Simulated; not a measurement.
**How far is this Sn₂TeO from the hull?**

All numbers below come from DFT PBE, scalar-relativistic, plane waves, PAW. Settings: cutoff 420 eV, Γ-centred meshes spaced at most about 0.3 Å⁻¹, and about 0.25 Å⁻¹ or finer for metals (2π included), Gaussian smearing. No spin polarisation.

Energies over the elements count from the elements' standard structures at the same level (O₂ as a molecule), with no fitted energy shifts. The references include grey tin.

Temperature and zero-point effects are left out. Weakly bound directions are ill-defined at this level, which has no dispersion term (SnO P4/nmm). Spin–orbit coupling, which can matter for Te, is left out. The reference form of Te is held partly by dispersion forces, which this level lacks.

The competitors are the elements and 12 reference phases of this chemical system (from databases or known types, among them Sn2O, Sn3O, Sn3O4, SnO, SnO2, SnTe, SnTe3, SnTe3O8), relaxed at the same level; other known phases may be missing.

The candidate was reached from: YSnPt2 type (P6_3/mmc).

```cif
data_structure
_symmetry_space_group_name_H-M 'P6_3/mmc'
_symmetry_Int_Tables_number 194
_cell_length_a 3.9600
_cell_length_b 3.9600
_cell_length_c 14.3097
_cell_angle_alpha 90.000
_cell_angle_beta 90.000
_cell_angle_gamma 120.000
_cell_volume 194.33
loop_
_atom_site_label
_atom_site_type_symbol
_atom_site_symmetry_multiplicity
_atom_site_Wyckoff_symbol
_atom_site_fract_x
_atom_site_fract_y
_atom_site_fract_z
_atom_site_occupancy
Sn1 Sn 4 f 0.66667 0.33333 0.35244 1
Te1 Te 2 a 0.00000 0.00000 0.00000 1
O1 O 2 c 0.66667 0.33333 0.75000 1
```

**Question.** Where does it stand against these competitors?

**Answer.** Not stable. Its formation energy is -0.323 eV/atom. The lowest competing mixture at this composition is this:

```json
{"phase": "SnO", "space group": "P4/nmm (No. 129)", "source": "COD", "share of atoms": "0.5000", "ΔE_f (eV/atom)": "-1.261"}
{"phase": "SnTe", "space group": "Fm-3m (No. 225)", "source": "Materials Project", "share of atoms": "0.5000", "ΔE_f (eV/atom)": "-0.288"}
```

The mixture lies at -0.774 eV/atom, and the candidate lies 0.45 eV/atom above it. The candidate matches no cell in the subsets of the Crystallography Open Database and the Materials Project at hand. A phase this far over the hull is unlikely to be made.
